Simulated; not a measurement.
A generated cell, not matched to a known phase here, of MoW: Pm-3m (No. 221), cP2, CsCl type; a = b = c = 3.141 Å, α = β = γ = 90.00°; Mo 1a (0.000, 0.000, 0.000); W 1b (0.500, 0.500, 0.500). Computed with PBEsol (plane waves to 420 eV, PAW, scalar-relativistic). Element references, the lowest calculated here: W (Im-3m), Mo (Im-3m).

Total energies (eV/atom, σ → 0; comparable only within this code, potentials and settings):

```json
[
 {"phase": "MoW (Pm-3m)", "E (eV/atom)": "-7577.028"},
 {"phase": "W (Im-3m)", "E (eV/atom)": "-10256.563"},
 {"phase": "Mo (Im-3m)", "E (eV/atom)": "-4897.468"}
]
```

Task: What is the formation energy of this Pm-3m form of MoW from the elements?

Result: E_f = -7577.028 − [1 × (-4897.468) + 1 × (-10256.563)] / 2 = -0.01 eV/atom.

A lower structure of this composition may exist.

Static energies, no anion corrections, no zero-point energy. Values are rounded to 0.01 eV/atom. Not shown to be the ambient phase of their composition (a lower form may be missing, and a cell relaxed within its start's symmetry can be a saddle point): MoW (Pm-3m). Spin-orbit coupling is missing from these energies, which matters for elements this heavy. The compounds carry no spin polarisation.
